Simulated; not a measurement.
Ba (bcc (W type)), relaxed with LDA (plane waves, PAW): a = 4.7512 Å, b = 4.7512 Å, c = 4.7512 Å, α = 90.00°, β = 90.00°, γ = 90.00°.

| Property | Result |
|---|---|
| K_Hill (GPa) | 10.2 |
| G_Hill (GPa) | 6.7 |
| Θ_D (K) | 110 |

Problem. The same phase is relaxed and computed with r²SCAN in the same code. What are the cell and these values now?

Solution. a = b = c = 5.071 Å, α = β = γ = 90.00°.

K_Hill (GPa): 8.3
G_Hill (GPa): 5.8
Θ_D (K): 106

Relaxed far from the usual cell of the phase: Ba, bcc (W type) with LDA. All cells were relaxed under the symmetry of their starts (and spin orders); stability against distortions was not tested throughout. Scalar-relativistic: spin–orbit coupling is off unless named, which matters more the heavier the elements.

Potentials: the later of the program's two PAW sets.

The program is a plane-wave DFT code.
